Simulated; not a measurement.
PbS (rock salt)

```xyz
4
Lattice="0.0000 5.9027 5.9027 2.9514 2.9514 5.9027 2.9514 2.9514 0.0000" Properties=species:S:1:pos:R:3 pbc="T T T"
Pb     2.9514     2.9514     2.9514
Pb     2.9514     5.9027     5.9027
S      0.0000     0.0000     0.0000
S      2.9514     5.9027     2.9514
```

The atoms are displaced by Q × the pattern below (from a DFPT mode at X = (0.5, 0.5, 0.0), largest move 1; Q in Å), at fixed cell. It is one choice among 2 degenerate patterns. (q is in reciprocal vectors of the primitive cell; the cell shown is doubled to hold the pattern.)

| atom | x | y | z |
|---|---|---|---|
| Pb1 | 0.000 | -0.066 | 0.000 |
| Pb2 | 0.000 | 0.066 | 0.000 |
| S3 | 0.000 | -1.000 | 0.000 |
| S4 | 0.000 | 1.000 | 0.000 |

Computed with PBEsol (plane waves to 420 eV, PAW, scalar-relativistic). k mesh 10×10×10 (Γ-centred), Fermi-Dirac smearing 0.05 eV. PbS was relaxed with its symmetry unable to fall. Spin-orbit coupling is left out, though Pb is heavy. The relaxation of PbS began in P3_121 and ended in this group.

| Q (Å) | −dE/dQ from forces (eV/Å) |
|---|---|
| -0.100 | 0.279 |
| -0.083 | 0.226 |
| -0.067 | 0.176 |
| -0.050 | 0.130 |
| -0.033 | 0.085 |
| -0.017 | 0.042 |
| 0.000 | 0.000 |
| 0.017 | -0.042 |
| 0.033 | -0.085 |
| 0.050 | -0.130 |
| 0.067 | -0.176 |
| 0.083 | -0.226 |
| 0.100 | -0.279 |

**Question.** What harmonic wavenumber does the curvature at Q = 0 give?

**Answer.** 102 cm⁻¹. E″ = 2.53 eV/Å², M = Σ mᵢ|uᵢ|² = 65.9 u, ν̃ = 521.5·√(|E″|/M).

(A displaced cell: forces are minus the slopes of the energy, force constants its curvatures, and phonons follow from these.)
